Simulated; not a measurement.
LaAsO₄:
```cif
data_As4La4O16
_chemical_formula_sum 'La4 As4 O16'
_space_group_name_H-M_alt 'P21/c'
_space_group_IT_number 14
_space_group_name_Hall '-P 2ybc'
_cell_length_a 6.83780
_cell_length_b 7.29813
_cell_length_c 8.50318
_cell_angle_alpha 90.000
_cell_angle_beta 126.071
_cell_angle_gamma 90.000
loop_
_space_group_symop_operation_xyz
  'x, y, z'
  '-x, -y, -z'
  '-x, y+1/2, -z+1/2'
  'x, -y+1/2, z+1/2'
loop_
_atom_site_label
_atom_site_type_symbol
_atom_site_symmetry_multiplicity
_atom_site_Wyckoff_symbol
_atom_site_fract_x
_atom_site_fract_y
_atom_site_fract_z
_atom_site_occupancy
La1 La 4 e 0.18826 0.65298 0.28401 1
As1 As 4 e 0.30766 0.16164 0.19603 1
O1 O 4 e 0.34615 0.10501 0.02019 1
O2 O 4 e 0.10616 0.34026 0.10898 1
O3 O 4 e 0.60021 0.21183 0.38130 1
O4 O 4 e 0.17351 0.99699 0.24577 1
```

Relaxed with PBE.

**Question.** Which orbitals make up the states near the band edges in plane-wave PAW PBE?

**Answer.** Top 1 eV of the valence band: O 2p 94 %. Bottom 1 eV of the conduction band: La 4f 93 %. Projections are on Löwdin-orthogonalised atomic valence shells; empty p or d shells of many metals are not among them.

**Question.** Tabulate the density of states.

**Answer.** States/eV per cell of 24 atoms, in 0.25 eV bins, energy from the valence-band maximum.

| E (eV) | total | O 2p | La 4f | La 5d |
|---|---|---|---|---|
| -7.85 | 1.29 | 0.54 | 0.00 | 0.03 |
| -7.60 | 16.50 | 6.66 | 0.07 | 0.53 |
| -7.35 | 12.82 | 5.01 | 0.06 | 0.23 |
| -7.10 | 1.40 | 0.53 | 0.01 | 0.02 |
| -6.85 | 0.00 | 0.00 | 0.00 | 0.00 |
| -6.60 | 0.00 | 0.00 | 0.00 | 0.00 |
| -6.35 | 0.00 | 0.00 | 0.00 | 0.00 |
| -6.10 | 0.00 | 0.00 | 0.00 | 0.00 |
| -5.85 | 0.00 | 0.00 | 0.00 | 0.00 |
| -5.60 | 0.00 | 0.00 | 0.00 | 0.00 |
| -5.35 | 0.00 | 0.00 | 0.00 | 0.00 |
| -5.10 | 0.00 | 0.00 | 0.00 | 0.00 |
| -4.85 | 2.03 | 1.33 | 0.01 | 0.21 |
| -4.60 | 14.79 | 9.68 | 0.06 | 1.26 |
| -4.35 | 21.41 | 14.22 | 0.14 | 1.39 |
| -4.10 | 24.46 | 16.44 | 0.23 | 1.09 |
| -3.85 | 17.43 | 11.84 | 0.15 | 0.52 |
| -3.60 | 12.64 | 8.67 | 0.08 | 0.34 |
| -3.35 | 3.26 | 2.25 | 0.02 | 0.09 |
| -3.10 | 0.00 | 0.00 | 0.00 | 0.00 |
| -2.85 | 0.00 | 0.00 | 0.00 | 0.00 |
| -2.60 | 0.00 | 0.00 | 0.00 | 0.00 |
| -2.35 | 19.20 | 15.99 | 0.13 | 1.75 |
| -2.10 | 25.95 | 21.96 | 0.21 | 2.32 |
| -1.85 | 21.30 | 18.44 | 0.19 | 1.48 |
| -1.60 | 23.43 | 20.67 | 0.28 | 1.35 |
| -1.35 | 28.85 | 25.87 | 0.42 | 1.32 |
| -1.10 | 27.25 | 24.65 | 0.44 | 1.10 |
| -0.85 | 29.03 | 26.69 | 0.50 | 0.92 |
| -0.60 | 37.91 | 35.41 | 0.67 | 0.84 |
| -0.35 | 27.33 | 25.91 | 0.34 | 0.44 |
| -0.10 | 15.74 | 15.18 | 0.14 | 0.16 |
| 0.15 | 0.00 | 0.00 | 0.00 | 0.00 |
| 0.40 | 0.00 | 0.00 | 0.00 | 0.00 |
| 0.65 | 0.00 | 0.00 | 0.00 | 0.00 |
| 0.90 | 0.00 | 0.00 | 0.00 | 0.00 |
| 1.15 | 0.00 | 0.00 | 0.00 | 0.00 |
| 1.40 | 0.00 | 0.00 | 0.00 | 0.00 |
| 1.65 | 0.00 | 0.00 | 0.00 | 0.00 |
| 1.90 | 0.00 | 0.00 | 0.00 | 0.00 |
| 2.15 | 0.00 | 0.00 | 0.00 | 0.00 |
| 2.40 | 0.00 | 0.00 | 0.00 | 0.00 |
| 2.65 | 0.00 | 0.00 | 0.00 | 0.00 |
| 2.90 | 0.00 | 0.00 | 0.00 | 0.00 |
| 3.15 | 0.00 | 0.00 | 0.00 | 0.00 |
| 3.40 | 0.00 | 0.00 | 0.00 | 0.00 |
| 3.65 | 0.00 | 0.00 | 0.00 | 0.00 |
| 3.90 | 0.00 | 0.00 | 0.00 | 0.00 |
| 4.15 | 0.05 | 0.01 | 0.00 | 0.00 |
| 4.40 | 0.85 | 0.18 | 0.18 | 0.02 |
| 4.65 | 27.14 | 1.69 | 21.17 | 0.99 |
| 4.90 | 170.47 | 2.68 | 162.53 | 2.42 |
| 5.15 | 30.11 | 1.42 | 26.68 | 0.71 |
| 5.40 | 13.01 | 3.29 | 3.22 | 2.21 |
| 5.65 | 13.87 | 4.05 | 2.30 | 2.48 |
| 5.90 | 0.49 | 0.16 | 0.07 | 0.08 |
| 6.15 | 6.09 | 0.43 | 0.16 | 4.45 |
| 6.40 | 13.99 | 1.02 | 0.33 | 10.37 |
| 6.65 | 23.31 | 2.08 | 0.54 | 16.68 |

Space group P2_1/c. The first step of the workflow began from a Materials Project structure, measured or hypothetical; the Crystallography Open Database copy checked does not list it. Its standing as an ambient phase is unchecked. The cell was relaxed with PBE under the symmetry of its start; its stability against distortions is not shown here. Scalar-relativistic: spin–orbit coupling is off unless named, which matters more the heavier the elements.

Potentials: the earlier of the program's two PAW sets.
